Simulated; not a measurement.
Method: DFT PBE, scalar-relativistic, plane waves, PAW. All cells share a 420 eV cutoff and Γ-centred k meshes spaced about 0.3 Å⁻¹ or finer (0.25 for metals, 2π included). No spin polarisation.

Energies over the elements count from the elements' standard structures at the same level (N₂ as a molecule), with no fitted energy shifts.

These are static total energies at zero pressure. Spin–orbit coupling, which can matter for Ta, is left out.

The competitors are the elements and 7 reference phases of this chemical system (from databases or known types: Ta2N, Ta3N, Ta3N5, Ta4N3, Ta4N5, Ta5N6, TaN), relaxed at the same level; other known phases may be missing.

Question: Propose a crystal containing Ta and N that lies within 0.1 eV/atom of the hull of database phases or under it, and is metallic.

Answer: Ta₅N, space group I4/mmm (No. 139), at -0.373 eV/atom against the elements, with no gap on its mesh. Around Ta on a site of symmetry 4mm lie 1 N at 2.06 Å, 4 Ta at 2.83 Å and 9 Ta at 3.09–3.32 Å; around Ta on a site of symmetry 4/mmm lie 4 N at 2.30 Å, 12 Ta at 3.09–3.25 Å and 2 Ta at 3.71 Å; around Ta on a second site of symmetry 4mm lie 8 Ta at 2.83–2.84 Å, 5 Ta at 3.25–3.32 Å and 1 Ta at 3.71 Å; N has 2 Ta at 2.06 Å and 4 Ta at 2.30 Å.

```xyz
6
Lattice="-1.6254 1.6254 9.0940 1.6254 -1.6254 9.0940 1.6254 1.6254 -9.0940" Properties=species:S:1:pos:R:3 pbc="T T T"
Ta    0.0000    0.0000   11.1526
Ta    0.0000    0.0000    7.0353
Ta    0.0000    0.0000    0.0000
Ta    0.0000    0.0000    3.7108
Ta    0.0000    0.0000   14.4771
N     0.0000    0.0000    9.0940
```

The lowest competing mixture:

```
phase      space group             source  share of atoms  ΔE_f (eV/atom)
   Ta                -            element          0.5000         -0.0011
 Ta2N  P-31m (No. 162)  Materials Project          0.5000          -0.913
```

The lowest database cell of Ta (-0.0011) lies slightly below the reference, hence the non-zero entry.

The candidate lies 84 meV/atom above it (83 meV/atom from unrounded values). The candidate matches no cell in the subsets of the Crystallography Open Database and the Materials Project at hand. It is metastable at best. Phonons aren't part of this comparison. Other answers may fit too; this one was computed.
